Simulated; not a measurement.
SnTe: reading a single point

```yaml
crystal:
  lattice:
    - [0.00000, 3.17027, 3.17027]
    - [3.17027, 0.00000, 3.17027]
    - [3.17027, 3.17027, 0.00000]
  atoms:
    - { symbol: Sn, position: [0.00000, 0.00000, 0.00000] }
    - { symbol: Te, position: [0.50000, 0.50000, 0.50000] }
```

Single point with PBE, no spin polarisation. Cutoff 420 eV, PAW datasets, 9×9×9 Γ-centred k mesh, fermi-dirac filling (width 0.1 eV).

Problem. What is the character of the valence top and the conduction bottom?

Solution. Within 0.7 eV of the edges, the states project mainly on Te p (54 %), Sn s (21 %) and Sn p (20 %) below the gap and on Sn p (75 %) above it.

Problem. Is there a gap, and of what kind?

Solution. The gap is 0.04 eV, direct at the points sampled.

Problem. Is it stable against the elements?

Solution. -0.28 eV an atom against the elements' usual phases (free molecules for gases, crystals otherwise, with no correction for O₂ or N₂), so it is bound against them; other compounds may still compete. Relaxing would lower it.

Problem. What does the stress say?

Solution. The pressure is 1.4 GPa (compression positive), so with the atoms held at these fractions the cell would first expand.

Problem. How is the charge shared?

Solution. Bader charges in e: Sn +0.64, Te -0.64. In the mean Sn gives up most and Te takes most.

Problem. Are the atoms at rest?

Solution. The forces vanish by the symmetry of the sites.

Problem. What do density and ELF say about some of the short contacts?

Solution. Sn–Te at 3.17 Å: least valence density 0.21 e/Å³ and ELF 0.42 there. Both are smooth PAW fields, read partly inside the augmentation spheres.

Origin: a known structure type with other elements, at an estimated volume, so it need not be a known compound. Caveats: no spin-orbit coupling, which can shift this gap by tenths of an eV; the mesh misses a band edge that the path finds.

Timing: the run behind this (2 atoms in its input) took 18 s of wall time on one thread (processor not recorded). The program was a development build.
